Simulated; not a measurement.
A starting guess for BaGaHO2:

```xyz
5
Lattice="4.1093 0.0000 0.0000 0.0000 4.1093 0.0000 0.0000 0.0000 3.8374" Properties=species:S:1:pos:R:3 pbc="T T T"
Ba     2.0547     2.0547     1.9187
Ga     0.0000     0.0000     0.0000
O      2.0547     0.0000     0.0000
O      0.0000     2.0547     0.0000
H      0.0000     0.0000     1.9187
```

Question: What pressure does r²SCAN (plane waves, PAW) find here?

Answer: -5.9 GPa.

Question: Cell and atoms are relaxed under the start's symmetry. What changes?

Answer: The volume shrinks by 4.7 % and the energy changes by -19 meV/atom; space group P4/mmm. Structure at the end of this first relaxation, on a coarse k-mesh:
```xyz
5
Lattice="3.9798 0.0000 0.0000 0.0000 3.9798 0.0000 0.0000 0.0000 3.8975" Properties=species:S:1:pos:R:3 pbc="T T T"
Ba     1.9899     1.9899     1.9488
Ga     0.0000     0.0000     0.0000
O      1.9899     0.0000     0.0000
O      0.0000     1.9899     0.0000
H      0.0000     0.0000     1.9488
```

The start of the workflow was typed in or built on a structure type; neither database checked (COD, Materials Project) lists it. Whether it is the stable phase at ambient conditions was not checked. The r²SCAN relaxation kept the symmetry of its start; whether a distortion lowers the energy is not shown. Spin–orbit coupling is left out wherever it is not named.

Potentials: the earlier of the program's two PAW sets. The files were generated under PBE; for other functionals the program regenerates the frozen cores, and for LDA and PBEsol the local potential too.
